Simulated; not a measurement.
Method: r2SCAN, no spin polarisation; PAW, plane waves to 500 eV, 7×7×8 Γ-centred mesh, fermi-dirac occupations (width 0.1 eV), atoms fixed.

Computed maps in the lattice plane spanned by a (left to right, 5.32 Å, 16 points from zero) and b (bottom to top, 5.32 Å, 16 points from zero), 113° apart, at height 0.750 along c. The fields are smooth PAW ones with compensation charges, not the true ones near nuclei.

Valence density. Digits on a logarithmic scale: 0 up to 0.03 e/Å³, each further digit a factor of 1.6, 9 from 1.3 e/Å³ up:
```
5566654433233445
6655543322334567
8654433323345799
9654335633457999
8543389953469999
6433599933469999
5433699533467886
3322353333455654
3323333333444443
2233444444333333
2334566654333453
3345799754336995
3457999864349994
3469999854359973
4579999643335433
4568986533223334
```

ELF. Ten even steps from '0' (0.00) to '9' (1.00):
```
2322223433222322
2233344322333222
1235530001332100
0235200100322000
1243059901321000
2340099801321000
2430198103321112
4320000023322223
3321011334433333
1233333334443100
0233222223420000
0232211123301990
0321000123109990
2220000123009920
2220000233000001
3221012243100022
```

**Question.** The cell is LiZn. Which atoms lie within 0.2 Å of this plane, and where (fractions of a and b)?

**Answer.** Li at (0.37, 0.63), Zn at (0.30, 0.12), Zn at (0.88, 0.70), Li at (0.81, 0.19). The whole cell:
```xyz
8
Lattice="2.9476 4.4235 0.0000 2.9476 -4.4235 0.0000 0.0000 0.0000 -4.2718" Properties=species:S:1:pos:R:3 pbc="T T T"
Li    2.9476   -1.1678   -3.2038
Li    2.9476    1.1678   -1.0679
Zn    1.2498    0.7785   -3.2038
Zn    4.6454   -0.7785   -1.0679
Zn    1.2498   -0.7785   -1.0679
Zn    4.6454    0.7785   -3.2038
Li    2.9476    2.7779   -3.2038
Li    2.9476   -2.7779   -1.0679
```

Origin: a known structure type with other elements, at an estimated volume, so it need not be a known compound.

Run time: the run behind this (8 atoms in its input) took 2.6 min of wall time on one thread (processor not recorded). The program was a development build.
